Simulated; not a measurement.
Sb:
```
CELL_PARAMETERS angstrom
      2.16094     1.24762     3.68851
     -2.16094     1.24762     3.68851
      0.00000    -2.49523     3.68851
ATOMIC_POSITIONS crystal
  Sb 0.23566 0.23566 0.23566
  Sb 0.76434 0.76434 0.76434
```

Relaxed with PBEsol.

Question: Which orbitals make up the states near the Fermi level in plane-wave PAW PBEsol?

Answer: Within 0.5 eV of the Fermi level: Sb 5p 83 %, Sb 5s 13 %. Projections are on Löwdin-orthogonalised atomic valence shells; empty p or d shells of many metals are not among them.

Question: Tabulate the density of states.

Answer: States/eV per cell of 2 atoms, in 0.25 eV bins, energy from the Fermi level.

```tsv
E (eV)	total	Sb 5p	Sb 5s
-7.85	0.63	0.13	0.51
-7.60	0.47	0.10	0.37
-7.35	0.36	0.08	0.29
-7.10	0.29	0.06	0.23
-6.85	0.23	0.05	0.18
-6.60	0.18	0.04	0.14
-6.35	0.15	0.03	0.12
-6.10	0.11	0.02	0.09
-5.85	0.09	0.02	0.07
-5.60	0.17	0.11	0.06
-5.35	0.55	0.49	0.06
-5.10	0.71	0.66	0.05
-4.85	0.76	0.72	0.04
-4.60	0.80	0.76	0.03
-4.35	0.92	0.87	0.04
-4.10	1.04	0.99	0.05
-3.85	1.24	1.18	0.05
-3.60	1.50	1.43	0.06
-3.35	1.48	1.40	0.07
-3.10	1.46	1.37	0.08
-2.85	1.45	1.34	0.09
-2.60	1.44	1.33	0.09
-2.35	1.45	1.33	0.10
-2.10	1.45	1.32	0.11
-1.85	1.47	1.34	0.11
-1.60	1.41	1.27	0.12
-1.35	1.21	1.07	0.12
-1.10	1.13	0.98	0.13
-0.85	1.13	0.96	0.14
-0.60	0.83	0.70	0.11
-0.35	0.46	0.37	0.07
-0.10	0.10	0.08	0.02
0.15	0.28	0.24	0.04
0.40	1.16	0.98	0.13
0.65	1.54	1.31	0.17
0.90	1.35	1.15	0.14
1.15	1.17	1.00	0.12
1.40	1.12	0.96	0.10
1.65	1.18	0.98	0.10
1.90	1.40	1.06	0.09
2.15	1.78	1.25	0.09
2.40	1.60	1.19	0.08
2.65	1.05	0.86	0.06
2.90	1.10	0.93	0.05
3.15	1.38	1.04	0.04
3.40	1.55	1.04	0.04
3.65	1.21	0.84	0.03
3.90	1.02	0.70	0.03
4.15	1.47	0.78	0.02
4.40	1.75	0.81	0.02
4.65	1.64	0.77	0.02
```

Space group R-3m (A7 (α-As type)). Symmetry was held in the PBEsol relaxation. Scalar-relativistic: spin–orbit coupling is off unless named, which matters more the heavier the elements.

Potentials: the earlier of the program's two PAW sets. The files were generated under PBE; for other functionals the program regenerates the frozen cores, and for LDA and PBEsol the local potential too.
